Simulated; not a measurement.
A run. Input:

Input:
```yaml
crystal:
  lattice:
    - [0.0, 3.6504986452, 3.6504986452]
    - [3.6504986452, 0.0, 3.6504986452]
    - [3.6504986452, 3.6504986452, 0.0]
  atoms:
    - { symbol: Ce, position: [0.0, 0.0, 0.0] }
    - { symbol: Cd, position: [0.5, 0.5, 0.5] }
    - { symbol: Cd, position: [0.75, 0.75, 0.75] }
    - { symbol: Cd, position: [0.25, 0.25, 0.25] }
kpoints:
  mp_grid: { grid: [10, 10, 10] }
hamiltonian:
  xc: r2scan
  pseudopotentials: { kind: paw }
magnetization: { spin_polarized: true }
scf:
  occupations: { method: gaussian, width: 0.1 }
checkpoint: { read: metal.run }
output: { bader: true, populations: true }
```

Output (shortened):

```
Ce: projections on atomic orbitals take those of the free atom [Kr 4d10] 4f1 5s2 5p6 5d1 6s2, of charge +0.00 (hamiltonian.pseudopotentials.projection_atoms) …
Pseudopotential: Ce, paw, valence charge 12
Pseudopotential: Cd, paw, valence charge 20
Functional definition: r2SCAN
Crystal: 4 atoms, lattice volume = 97.294 Å³
Basis set: ecut = 500 eV, 2445 PW (Γ), exchange–correlation on 160×160×160 points (64 copies of the dense FFT grid, shifted against one another)
Bands: 44, of which v1, the nominal top of the filled ones, is band 36 counted from 1 (35 counted from 0)
Symmetry: 48 space group operations
Space group: Fm-3m (ITA 225), of the structure as read, at distance tolerance 4.6e-5 Å
k-points: 47 of 1000
Stability of the state it starts from, as read at its close in the collinear treatment (another_mixer)
Starting moments: …; this step starts from the density that it was given
iter 1 solved again at ethr=2.37e-8 eV; its pass at ethr=3.10e-3 eV (dr2=1.71e-5 eV) is discarded
SCF iter   1: F=—  HF=-31395.521646 eV  |F-HF|=—  |Δ(HF+E_count)|=         —  Δρ=1.43e-7 (↑1.43e-7 ↓1.29e-7)  dr2=4.49e-11  dr2_τ=1.76e-12  dr2_m=9.00e-13  M=-1.149 μB ∫|m|=1.189 μB  β_m=1.20  ethr=2.37e-8  ⟨swp⟩=3.9  Hψ=26503  notcnv=0
preconditioner: auto → Kerker (q_TF=auto, 2.595 Å⁻¹)
spin=Collinear: Kerker preconditioning applied to the charge; magnetization (m = ρ↑ − ρ↓) channel mixes plain (no charge-response kernel on spin).
SCF iter   2: F=-31395.521646 eV  HF=-31395.521646 eV  |F-HF|=1.09e-11  |Δ(HF+E_count)|=   1.54e-8  Δρ=6.69e-8 (↑6.69e-8 ↓4.79e-8)  dr2=4.51e-12  dr2_τ=1.32e-12  dr2_m=9.64e-13  M=-1.149 μB ∫|m|=1.189 μB  ethr=1.00e-12  ⟨swp⟩=5.5  Hψ=15543  notcnv=0
SCF 1, on 44 bands, converged in 2 iterations: F = -31395.521646 eV; the run's SCF on all bands comes behind
The result of the SCF on 44 bands, without forces or a stress, told ahead of the SCF on all bands, whose result is the run's:
SCF converged after 2 iterations
Magnetization: -1.1488 μB (35.4256 up, 36.5744 down)
Absolute magnetization: 1.1758 μB (∫|ρ↑−ρ↓|, with the PAW one-centre terms)
Spin contamination: 0.0147 ħ² per cell (⟨S²⟩ above its minimum at these occupations)
Per-site moments (μB) at R_I (Å): [(-1.0283666911641127, 1.3040876323298487), (0.0007477093377184358, 1.3040876323298487), (-0.018185547849437458, 1.3040876323298487), (-0.01818554784943748, 1.304087632329849)]
Free energy (F): -31395.521646 eV
Harris-Foulkes:  -31395.521646 eV  (|F-HF|=1.09e-11)
Internal energy: -31395.512303 eV  (E = F + TS)
E sigma→0 (E₀):  -31395.516975 eV
Entropy (-TS):   -0.009343 eV (-2.336 meV/atom)
Fermi energy:    14.094702 eV
--- Per-component energies (eV) ---
  E_band       = -1292.995185
  E_kinetic    = 1882.846012
  E_local      = -9992.993868  (includes V_loc(G=0)·N_el)
  E_nonlocal   = 60.316966
  E_hartree    = 4667.733231
  E_xc         = -724.326335
  E_vxc        = -1017.334294  (∫ρ·V_xc dr)
  E_paw        = -17810.777635  (= ΣΔE_a)
  E_vpaw       = -1629.281385  (= ΣTr[D̂ρ^β])
  E_aug_tail   = 0.000017  (compensation charges beyond the density's cutoff)
  E_vtau       = 67.984701  (kinetic-family band-sum trace: ∫τ·v_τ [+ j·A + Jᵃ·Aᵃ] dr)
  E_ewald      = -9476.698755
  E_core_change = -1.611935  (= ΣΔE_core)
  E_smearing   = -0.009343  (= −TS)
  E_closure    = 0.000000  (closes the sum)
  Σ components = -31395.521646   (vs F -31395.521646, Δ=0.00e0)
  [band-id]    e_kinetic+e_local+e_nonlocal+2·e_hartree+e_vxc+e_vpaw+e_augmentation_tail+e_vtau = -1292.995389   (vs E_band -1292.995185, Δ=-2.05e-4)
--- Band table (eV; the first three rows and the last of 94) ---
  k-point 0 ↑: bands = ["-91.8077", "-91.8074", "-91.6062", "-51.9338", "-51.9338", "-51.9338", "-51.9320", "-51.9320", "-51.9320", "-51.7339", "-51.7339", "-51.7339", "-21.4898", "-4.0929", "-4.0929", "-4.0929", "4.3543", "4.3543", "4.6911", "4.6911", …
  k-point 1 ↑: bands = ["-91.8077", "-91.8075", "-91.6062", "-51.9338", "-51.9338", "-51.9338", "-51.9321", "-51.9321", "-51.9320", "-51.7339", "-51.7338", "-51.7338", "-21.4895", "-4.1003", "-4.0937", "-4.0937", "4.3777", "4.3777", "4.6610", "4.6761", …
  k-point 2 ↑: bands = ["-91.8077", "-91.8075", "-91.6062", "-51.9337", "-51.9336", "-51.9336", "-51.9322", "-51.9322", "-51.9321", "-51.7339", "-51.7338", "-51.7338", "-21.4886", "-4.1194", "-4.0955", "-4.0955", "4.4432", "4.4432", "4.5818", "4.6425", …
  k-point 46 ↓: bands = ["-91.8080", "-91.8080", "-91.6082", "-51.9345", "-51.9341", "-51.9334", "-51.9326", "-51.9316", "-51.9315", "-51.7359", "-51.7358", "-51.7357", "-22.0046", "-4.5490", "-4.5315", "-4.5146", "4.5194", "4.5241", "4.5380", "4.5385", …
Of that result alone: this state was not tested for a lower state beside it, because the mixer in use, unlike msr1, does not test its closes by its own steps …
Crystal: 4 atoms, lattice volume = 97.294 Å³
Bands: 46, of which v1, the nominal top of the filled ones, is band 36 counted from 1 (35 counted from 0)
iter 1 solved again at ethr=2.80e-8 eV; its pass at ethr=3.10e-3 eV (dr2=2.02e-5 eV) is discarded
SCF iter   1: F=—  HF=-31395.521646 eV  |F-HF|=—  |Δ(HF+E_count)|=         —  Δρ=1.00e-7 (↑8.00e-8 ↓1.00e-7)  dr2=9.97e-12  dr2_τ=4.35e-13  dr2_m=7.52e-13  M=-1.149 μB ∫|m|=1.189 μB  β_m=1.20  ethr=2.80e-8  ⟨swp⟩=3.8  Hψ=26981  notcnv=0
preconditioner: auto → Kerker (q_TF=auto, 2.595 Å⁻¹)
spin=Collinear: Kerker preconditioning applied to the charge; magnetization (m = ρ↑ − ρ↓) channel mixes plain (no charge-response kernel on spin).
SCF iter   2: F=-31395.521646 eV  HF=-31395.521646 eV  |F-HF|=7.28e-12  |Δ(HF+E_count)|=   1.13e-8  Δρ=8.40e-8 (↑8.40e-8 ↓7.52e-8)  dr2=7.63e-12  dr2_τ=1.03e-12  dr2_m=1.52e-12  M=-1.149 μB ∫|m|=1.189 μB  ethr=1.00e-12  ⟨swp⟩=6.4  Hψ=16409  notcnv=0
SCF 2 converged in 2 iterations: F = -31395.521646 eV  dr2 = 7.63e-12
Stability not checked (another_mixer)
SCF converged after 4 iterations (2 of them on 44 bands)
Magnetization: -1.1488 μB (35.4256 up, 36.5744 down)
Absolute magnetization: 1.1758 μB (∫|ρ↑−ρ↓|, with the PAW one-centre terms)
Spin contamination: 0.0147 ħ² per cell (⟨S²⟩ above its minimum at these occupations)
Per-site moments (μB) at R_I (Å): [(-1.0283666990857925, 1.3040876323298487), (0.0007477708006609914, 1.3040876323298487), (-0.018185558289557258, 1.3040876323298487), (-0.018185558289557452, 1.304087632329849)]
Free energy (F): -31395.521646 eV
Harris-Foulkes:  -31395.521646 eV  (|F-HF|=7.28e-12)
Internal energy: -31395.512303 eV  (E = F + TS)
E sigma→0 (E₀):  -31395.516975 eV
Entropy (-TS):   -0.009343 eV (-2.336 meV/atom)
Fermi energy:    14.094702 eV
--- Per-component energies (eV) ---
  E_band       = -1292.995150
  E_kinetic    = 1882.846012
  E_local      = -9992.993806  (includes V_loc(G=0)·N_el)
  E_nonlocal   = 60.316945
  E_hartree    = 4667.733179
  E_xc         = -724.326337
  E_vxc        = -1017.334297  (∫ρ·V_xc dr)
  E_paw        = -17810.777623  (= ΣΔE_a)
  E_vpaw       = -1629.281368  (= ΣTr[D̂ρ^β])
  E_aug_tail   = 0.000017  (compensation charges beyond the density's cutoff)
  E_vtau       = 67.984701  (kinetic-family band-sum trace: ∫τ·v_τ [+ j·A + Jᵃ·Aᵃ] dr)
  E_ewald      = -9476.698755
  E_core_change = -1.611935  (= ΣΔE_core)
  E_smearing   = -0.009343  (= −TS)
  E_closure    = 0.000000  (closes the sum)
  Σ components = -31395.521646   (vs F -31395.521646, Δ=0.00e0)
  [band-id]    e_kinetic+e_local+e_nonlocal+2·e_hartree+e_vxc+e_vpaw+e_augmentation_tail+e_vtau = -1292.995437   (vs E_band -1292.995150, Δ=-2.87e-4)
--- Band table (eV; the first three rows and the last of 94) ---
  k-point 0 ↑: bands = ["-91.8077", "-91.8074", "-91.6062", "-51.9338", "-51.9338", "-51.9338", "-51.9320", "-51.9320", "-51.9320", "-51.7339", "-51.7339", "-51.7339", "-21.4898", "-4.0929", "-4.0929", "-4.0929", "4.3543", "4.3543", "4.6911", "4.6911", …
  k-point 1 ↑: bands = ["-91.8077", "-91.8075", "-91.6062", "-51.9338", "-51.9338", "-51.9338", "-51.9321", "-51.9321", "-51.9320", "-51.7339", "-51.7338", "-51.7338", "-21.4895", "-4.1003", "-4.0937", "-4.0937", "4.3777", "4.3777", "4.6610", "4.6761", …
  k-point 2 ↑: bands = ["-91.8077", "-91.8075", "-91.6062", "-51.9337", "-51.9336", "-51.9336", "-51.9322", "-51.9322", "-51.9321", "-51.7339", "-51.7338", "-51.7338", "-21.4886", "-4.1194", "-4.0955", "-4.0955", "4.4432", "4.4432", "4.5818", "4.6425", …
  k-point 46 ↓: bands = ["-91.8080", "-91.8080", "-91.6082", "-51.9345", "-51.9341", "-51.9334", "-51.9326", "-51.9316", "-51.9315", "-51.7359", "-51.7358", "-51.7357", "-22.0046", "-4.5490", "-4.5315", "-4.5146", "4.5194", "4.5241", "4.5380", "4.5385", …
--- Löwdin populations: 4 sites ---
  site symbol       q [e]    m [muB]
     0     Ce     13.3062    -1.1486
     1     Cd     19.1349     0.0012
     2     Cd     19.1423     0.0061
     3     Cd     19.1423     0.0061
  spilling = 0.017698 (of n_electrons = 72.000000)
--- Bader charges: 4 sites ---
  site symbol  charge [e]  shift [e]    m [muB]
     0     Ce      1.2702     0.0000    -1.0690
     1     Cd     -0.2643     0.0000    -0.0022
     2     Cd     -0.5030     0.0000    -0.0388
     3     Cd     -0.5030     0.0000    -0.0388
  shift: an alarm, by how much a part of what the PAW files miss would move the charge. Where it is large, compare
  with a run on PAW files of another source; a small one proves nothing
  estimated error of the sums over rays = 7.0e-4 e
```

Cost: roughly 80 core-seconds on shared cores.

The workflow started from a Materials Project entry (that database holds measured and hypothetical structures alike); the Crystallography Open Database copy checked does not list it. With Ce and Cd taken as one species the cell has the higher symmetry Im-3m, so it may be an ordered model of a mixed-site phase. Its standing as an ambient phase is unchecked. The r²SCAN relaxation kept the symmetry of its start; its stability against distortions is not shown here. The run started spin-polarised (the starting site moments are not shown). Spin order of the final state: ferromagnetic, chosen from 4 collinear starts compared on coarse meshes (ties went to the first, and starts can fall back to one state), not a proven ground state. The 4f shell is in the valence, and the state reached may lie above the lowest one. Other orbital occupations within this spin state were not tried. No Hubbard U is applied. Spin–orbit coupling is left out wherever it is not named.

Potentials: the later of the program's two PAW sets.

The program is a plane-wave DFT code.
